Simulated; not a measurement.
# Mo as a free-standing sheet: computed properties

Mo:
```
CELL_PARAMETERS angstrom
      3.10614     0.00000     0.00000
     -1.55307     2.69000     0.00000
      0.00000     0.00000    30.00000
ATOMIC_POSITIONS crystal
  Mo 0.33333 0.66667 0.47316
  Mo 0.66667 0.33333 0.52684
```
The layer is periodic in x and y and isolated along z.

Method: PBE (plane waves, PAW). Lattice and atoms are relaxed at this level; other levels are named.

**Structure**

| Quantity | Value |
|---|---|
| In-plane lattice | a = 3.106 Å |
| Distance between the outermost nuclei | 1.61 Å |

**Electronic structure**

| Property | Result |
|---|---|
| Electronic character | metallic |
| Work function | 3.96 eV |
| Gap with spin–orbit coupling | none |

**Phonons**

| Property | Value |
|---|---|
| Highest zone-centre frequency | 323 cm^-1 |

Space group P-3m1 (buckled honeycomb). The layer was typed in or built on a layer type; whether it exists free-standing was not checked. The PBE relaxation kept the symmetry of its start; its stability against distortions is not shown here. The workflow began spin-polarised and lost its moments. As this level gives no gap, phonon frequencies hold no LO–TO term and depend on the k-mesh and smearing (Fermi–Dirac, 0.1 eV here). Scalar-relativistic: spin–orbit coupling is off unless named, which matters more the heavier the elements.

Potentials: the later of the program's two PAW sets.
